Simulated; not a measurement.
Input:

Relaxed Bi2Se3 (Bi2Te3 type, space group R-3m):

```
CELL_PARAMETERS angstrom
      2.04070     1.17820     9.22188
     -2.04070     1.17820     9.22188
      0.00000    -2.35639     9.22188
ATOMIC_POSITIONS crystal
  Bi 0.40185 0.40185 0.40185
  Bi 0.59815 0.59815 0.59815
  Se 0.00000 0.00000 0.00000
  Se 0.20782 0.20782 0.20782
  Se 0.79218 0.79218 0.79218
```

In this cell atom 1 (Bi, nearest neighbour Se at 2.835 Å; its periodic images, 4.08 Å or more away, move with it) is moved by s along Cartesian [110], unit vector (0.707, 0.707, 0.000); all other atoms and the cell stay fixed.

Method: PBEsol-D3(BJ) (plane waves to 420 eV, PAW, scalar-relativistic). k mesh 8×8×8 (Γ-centred), Fermi-Dirac smearing 0.05 eV. The energy includes the smearing's −TS. With partly filled bands, energies and forces of such displacements shift with the k mesh and the smearing. At this level undisplaced Bi2Se3 has a gap of only 0.03 eV, less than the smearing width. Bi2Se3 was relaxed with its symmetry unable to fall. Spin-orbit coupling is left out, though Bi is heavy. ΔE is measured from the undisplaced structure.

The scan covers s from -0.280 to 0.280 Å in 11 points.

**Question.** Is the energy the same for displacements of ±0.280 Å, and if not, which side lies higher?

**Answer.** Not even: the negative side lies higher at ±0.280 Å. With its periodic images moving along, the atom's site symmetry in this cell is 3m.

**Question.** What force acts on the atom along the line at s = -0.280 Å?

**Answer.** 1.13 eV/Å.

**Question.** What is the force constant k = d²E/ds² of this move at s = 0?

**Answer.** 3.34 eV/Å².

(A displaced cell: forces are minus the slopes of the energy, force constants its curvatures, and phonons follow from these.)
